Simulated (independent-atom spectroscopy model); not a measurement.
Angle-resolved photoemission from 1.2 nm Bi₂Se₃ on Si

Calculated: angle-resolved photoelectron peak ratio of a uniform film on a substrate, with effective attenuation lengths from TPP-2M inelastic mean free paths (nominal band gaps) corrected for elastic scattering by the single-scattering albedo, Dirac-Hartree-Slater cross sections, magic-angle geometry in the dipole approximation. Angles are from the surface normal. Film Bi₂Se₃ (6.39 g/cm³) on Si (2.33 g/cm³), photon energy 1253.6 eV, peaks Bi 4f7/2 (film) and Si 2s (substrate).

Attenuation lengths: 1.97 nm for the film peak in the film, 1.98 nm for the substrate peak in the film and 2.33 nm in the substrate.

The ratio is R = R∞·[1 − exp(−d/(L_f cos θ))]/exp(−d/(L_s cos θ)), with L_f and L_s the first two lengths and R∞ = 3.185 the ratio of the bulk signals, which holds the third.

```csv
emission angle (°),film/substrate ratio
0,2.66
10,2.72
20,2.90
30,3.24
40,3.85
45,4.33
50,5.01
55,6.00
```
